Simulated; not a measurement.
Ru:
```xyz
1
Lattice="2.3791 0.0000 0.0000 0.0000 2.3791 0.0000 0.0000 0.0000 26.0000" Properties=species:S:1:pos:R:3 pbc="T T F"
Ru     0.0000     0.0000    13.0000
```
The layer is periodic in x and y and isolated along z.

Relaxed with PBE. Special points in fractions of this cell's reciprocal vectors: M (0.500, 0.500, 0.000); Γ (0.000, 0.000, 0.000); X (0.000, 0.500, 0.000).

List the band energies nearest the Fermi level at these points for PBE with spin–orbit coupling (plane waves, PAW).

In eV from the Fermi level; about four levels below and three above (degenerate sets whole), none deeper than 8.9 eV; points with the same levels are listed once.

```csv
k,below,above
M,-2.81 -2.81 -2.68 -2.68,0.75 0.75 4.91 4.91
Γ,-5.77 -5.77 -2.35 -2.35,0.96 0.96 0.97 0.97
X,-0.64 -0.64 -0.15 -0.15,1.57 1.57 2.64 2.64
```

Space group P4/mmm (flat square-type). The layer was typed in or built on a layer type; whether it exists free-standing was not checked. It is flat by the symmetry kept. Symmetry was held in the PBE relaxation; its stability against distortions is not shown here. The workflow began spin-polarised and lost its moments. The cell computed holds one magnetic atom, so no antiferromagnetic order was within reach.

Potentials: the later of the program's two PAW sets.
